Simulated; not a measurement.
The cell whose phonons are given is a generated cell of TiSi2: the first start was made by placing the elements on the sites of a structure type, and the end was not matched to a known phase here, so it may be hypothetical. Known forms of TiSi2 include space group No. 63, 70.

Phonons of a relaxed structure of TiSi2 by density-functional perturbation theory (low response-accuracy setting, no LO–TO term) at Γ and zone-boundary points with q components 0 or ½ of the primitive reciprocal vectors. Method: PBE (plane waves to 420 eV, PAW, scalar-relativistic). Γ-centred k-mesh 20×20×8, Fermi–Dirac smearing 0.05 eV. The values are rounded to 5 cm⁻¹; in metals and narrow-gap cells they move by 10 % and more with mesh and smearing.

```xyz
3
Lattice="2.8580 0.0000 0.0000 -1.4290 2.4751 0.0000 0.0000 0.0000 6.2502" Properties=species:S:1:pos:R:3 pbc="T T T"
Ti     0.0000     0.0000     0.0000
Si     0.0000     1.6501     2.0888
Si     1.4290     0.8250     4.1614
```

Space group P-3m1 (No. 164).

| q | wavenumbers (cm⁻¹; i marks imaginary) |
|---|---|
| Γ | 0 (×3), 125 (×2), 180 (×2), 350, 365 |
| M (½, 0, 0) | 15, 90, 175, 225, 240, 245, 280, 310, 360 |
| A (0, 0, ½) | 75 (×2), 125 (×2), 180 (×2), 200, 245, 400 |
| L (½, 0, ½) | 65, 90, 190, 210, 215, 235, 310, 330, 335 |

No instability shows at these points (nothing beyond 15i cm⁻¹, the threshold used here). Other wavevectors were not sampled, so this does not prove stability.

No spin polarisation in the result.
